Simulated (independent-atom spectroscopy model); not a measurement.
X-ray reflectivity of TiSi₂ / Sn / NiO / ZrO₂ / SiC

Simulated: specular X-ray reflectivity by Parratt recursion with Névot-Croce roughness and Henke factors; no beam divergence or background; θ is the grazing angle of incidence, not 2θ. Photon energy 8047.8 eV; layers from the top.

```csv
layer,density (g/cm³),thickness (nm),roughness of its top (nm)
TiSi₂,3.62,45.2,0.63
Sn,7.03,22.5,0.66
NiO,5.98,13.7,0.47
ZrO₂,4.84,2.11,0.7
SiC,3.21,substrate,0.26
```

(θ (°), log₁₀ R): (0.060, -0.01), (0.070, -0.01), (0.080, -0.01), (0.090, -0.02), (0.100, -0.02), (0.110, -0.02), (0.120, -0.02), (0.130, -0.02), (0.140, -0.03), (0.150, -0.03), (0.160, -0.03), (0.170, -0.03), (0.180, -0.04), (0.190, -0.04), (0.200, -0.05), (0.210, -0.05), (0.220, -0.06), (0.230, -0.07), (0.240, -0.08), (0.250, -0.10), (0.260, -0.13), (0.270, -0.21), (0.280, -0.52), (0.290, -0.62), (0.300, -0.41), (0.310, -0.67), (0.320, -2.57), (0.330, -0.79), (0.340, -0.55), (0.350, -0.67), (0.360, -1.12), (0.370, -2.36), (0.380, -1.41), (0.390, -1.06), (0.400, -1.13), (0.410, -1.38), (0.420, -1.52), (0.430, -1.74), (0.440, -2.81), (0.450, -2.19), (0.460, -1.58), (0.470, -1.47), (0.480, -1.61), (0.490, -1.86), (0.500, -2.09), (0.510, -2.44), (0.520, -3.46), (0.530, -2.63), (0.540, -2.10), (0.550, -1.97)

The reflectivity stays below one half from 0.28° on. Away from its ends the grid shows 5 minima deeper than 0.02 in log₁₀ R, and log₁₀ R is -2.0 at 0.55°.
